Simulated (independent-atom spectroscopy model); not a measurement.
## X-ray reflectivity of Ru / Al₂O₃

Calculated: specular X-ray reflectivity by Parratt recursion with Névot-Croce roughness and Henke factors; no beam divergence or background; θ is the grazing angle of incidence, not 2θ. Photon energy 8047.8 eV; layers from the top.

```
layer  density (g/cm³)  thickness (nm)  roughness of its top (nm)
   Ru            11.32            6.69                       0.17
Al₂O₃             3.95       substrate                       0.61
```

```
θ (°)  log₁₀ R
  0.1    -0.01
 0.15    -0.02
  0.2    -0.03
 0.25    -0.05
  0.3    -0.10
 0.35    -0.17
  0.4    -0.26
 0.45    -0.39
  0.5    -0.55
 0.55    -0.76
  0.6    -1.02
 0.65    -1.35
  0.7    -1.75
 0.75    -2.23
  0.8    -2.61
 0.85    -2.56
  0.9    -2.39
 0.95    -2.30
    1    -2.27
 1.05    -2.30
  1.1    -2.39
 1.15    -2.51
  1.2    -2.68
 1.25    -2.89
  1.3    -3.13
 1.35    -3.35
  1.4    -3.47
 1.45    -3.46
  1.5    -3.39
 1.55    -3.33
  1.6    -3.30
 1.65    -3.31
  1.7    -3.35
 1.75    -3.42
  1.8    -3.52
 1.85    -3.64
  1.9    -3.77
 1.95    -3.89
    2    -3.98
 2.05    -4.03
```

The reflectivity stays below one half from 0.45° on. Away from its ends the grid shows 2 minima deeper than 0.02 in log₁₀ R, and log₁₀ R is -4.0 at 2.05°.
